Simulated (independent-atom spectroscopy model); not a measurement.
# Ion backscattering of YCoO₃

Material: YCoO₃, density 6.32 g/cm³ (from a DFT-relaxed cell). Simulated ion backscattering from a thin film (Rutherford cross sections with L'Ecuyer screening, mean atomic weights, no energy loss or resonances); ideal resolution, and atoms about as light as the ion give no peak.

Input settings:

```yaml
task: "rbs"
elements: ["Y", "Co", "O"]
counts: [1, 1, 3]
density: 6.32   # g/cm^3
ion: "H"
ion_energy: 0.2   # MeV
scattering_angle: 165   # deg
```

Conditions: 0.2 MeV ¹H ions, scattering angle 165°.

| energy (keV) | assignment | relative intensity | kinematic factor | cross section (b/sr) |
| --- | --- | --- | --- | --- |
| 156.1 | O | 12.9 | 0.7805 | 2.12 |
| 187.0 | Co | 48.5 | 0.9350 | 23.9 |
| 191.3 | Y | 100.0 | 0.9564 | 49.3 |
